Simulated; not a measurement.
GaP (zinc blende, space group No. 216) at seven volumes, the unnamed program at the HSE06 level (PAW), scaled uniformly. One row is withheld.

| V (Å³/atom) | P (GPa) | gap on the k-mesh (eV) |
|---|---|---|
| 18.565 | 10.15 | 2.09 |
| 19.177 | 6.22 | 2.16 |
| 19.789 | 2.86 | 2.22 |
| 20.401 | 0.01 | 2.27 |
| 21.013 | ? | ? |
| 21.625 | -4.50 | 2.20 |
| 22.237 | -6.26 | 1.95 |

Fit the shown pressures and predict the withheld one.

P = (3/2)B₀(x^(7/2) − x^(5/2))[1 + (3/4)(B′ − 4)(x − 1)] with x = (V₀/V)^(2/3). Least squares on the six rows gives V₀ = 20.403 Å³/atom, B₀ = 87.6 GPa, B′ = 4.32. At V = 21.013, x = 0.9806 and P = -2.42 GPa. The run itself gave -2.43 GPa.

Do the same for the gap.

A parabola in y = ln(V/V₀) gives E_g = 2.26 + (-0.6)y + (-29)y² eV; at y = 0.0295 that is 2.22 eV. The run gave 2.32 eV, so one smooth curve does not hold; the edges may move to other bands or points.

Space group F-43m (zinc blende). The HSE06 relaxation kept the symmetry of its start. Scalar-relativistic: spin–orbit coupling is off unless named, which matters more the heavier the elements.

Potentials: the later of the program's two PAW sets.
